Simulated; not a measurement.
Level of theory: DFT, r²SCAN, scalar-relativistic, collinear spin; plane waves to 500 eV with PAW datasets, Γ-centred 10×10×5 mesh, 0.05 eV Gaussian smearing. The datasets are the program's generated set soft_2.

A compound XTe has these computed properties.

```yaml
Space_group: Fm-3m (No. 225)
Conventional_cell: a = 6.263 Å, b = 6.263 Å, c = 6.263 Å, α = 90.00°, β = 90.00°, γ = 90.00°
Volume: 30.71 Å³/atom
Band_gap: zero (metallic)
Density_of_states_at_the_Fermi_level: about 0.6 states/(eV·atom)
Magnetic_state: antiferromagnetic
Site_spin_moments: X 6.87, -6.87 μB
Spin_moment_of_the_cell: 0.00 μB
Bader_charges: X 1.40; Te -1.40 e
f_electrons_orthogonalised_atomic_orbitals: X 7.22
```

Sites: X on 4b, Te on 4a.

Which element is X?
A. Ra
B. Th
C. Cm
D. Pa

C. X is Cm, so the compound is CmTe.

The cell was built from a prototype; rock salt is the usual structure of such lanthanide and actinide compounds.

Without a U the 5f levels of Cm lie too near the Fermi level, so their share of the states there, and what hangs on it, is overstated. These numbers lack spin–orbit coupling. The run wasn't fully tested for a lower electronic state. Site moments are of spin, integrated over atomic spheres.

Timing: the run behind this (4 atoms in its input, 2 SCF iterations) needed 10 min of wall time on 2 threads (processor not recorded). The command was `dft run input.yaml --threads 2 --pin off --max-ram 2662MiB --backend cpu --events-out ev --progress --plain --runs-dir out`. The program was a development build.
